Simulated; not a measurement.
Sr:
Space group P6₃/mmc (No. 194); a = b = 4.098 Å, c = 6.712 Å, α = β = 90.00°, γ = 120.00°

```json
[
 {"atom": "Sr", "site": "2c", "symmetry": "-6m2", "x": "0.3333", "y": "0.6667", "z": "0.2500"}
]
```

Relaxed at zero pressure with LDA in a plane-wave PAW code.

Q: The volume is lowered by 6 % and shape and atoms relax at that volume. What pressure results, and how do the axes share the change?

A: 0.9 GPa; a -2.1 %, b -2.1 %, c -1.9 %; the energy rises by 8 meV/atom. The relaxation stopped with 0.86 GPa along a and 0.93 GPa along c, so the small difference between the axes is not settled: the compression is close to uniform.

Q: Give the new structure.

A: 
Space group P6₃/mmc (No. 194); a = b = 4.0126 Å, c = 6.5823 Å, α = β = 90.00°, γ = 120.00°

```tsv
atom	site	symmetry	x	y	z
Sr	2c	-6m2	0.3333	0.6667	0.2500
```

The phase is kept; no other phase was compared at this pressure.

Space group P6_3/mmc (hcp (Mg type)). The workflow started from a Materials Project entry (that database holds measured and hypothetical structures alike); the Crystallography Open Database files this formula in space group No. 194, but the cells were not matched. It is not the phase usual at ambient conditions (space group No. 225). The LDA relaxation kept the symmetry of its start; of distortions, only those at the zone centre were tested. Axis ratios of metals converge slowly with the k-mesh, so a and c are less sure than the volume.

Potentials: the later of the program's two PAW sets.
